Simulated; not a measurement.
One stationary structure of C. Level of theory: PBEsol (plane waves to 420 eV, PAW, scalar-relativistic).

```cif
data_C2
_chemical_formula_sum 'C2'
_space_group_name_H-M_alt 'P 1'
_space_group_IT_number 1
_cell_length_a 2.47002
_cell_length_b 2.47002
_cell_length_c 2.23595
_cell_angle_alpha 90.000
_cell_angle_beta 90.000
_cell_angle_gamma 120.000
loop_
_space_group_symop_operation_xyz
  'x, y, z'
loop_
_atom_site_label
_atom_site_type_symbol
_atom_site_fract_x
_atom_site_fract_y
_atom_site_fract_z
_atom_site_occupancy
C1 C 0.33333 0.66667 0.25000 1
C2 C 0.66667 0.33333 0.75000 1
```

Task: Determine the symmetry and give the standard cell with its independent sites.

Result: Space group P6₃/mmc (No. 194); a = 2.470 Å, b = 2.470 Å, c = 2.236 Å, α = 90.00°, β = 90.00°, γ = 120.00°

| atom | site | symmetry | x | y | z |
|---|---|---|---|---|---|
| C | 2c | -6m2 | 0.3333 | 0.6667 | 0.2500 |

Task: Give the shortest distances between elements (the closest pairs, up to four, under 3.6 Å).

Result: C–C 1.81 Å.

| Property | Value |
|---|---|
| Volume per atom | 5.91 Å³ |
| Band gap | zero (metallic) |
| Density of states at the Fermi level | about 0.33 states/eV/atom (0.05 eV Fermi–Dirac broadening, 21×21×21 k-mesh) |

No spin polarisation in the result.

The run could not lose the symmetry of its start: the end is stationary, and may be a saddle point rather than a minimum.

All atoms sit on sites fixed by symmetry, so only the cell could relax.

The relaxed structure here is a generated cell of C: the first start was made by placing the elements on the sites of a structure type, and the end was not matched to a known phase here, so it may be hypothetical. A known form of C has the same space group but another cell.
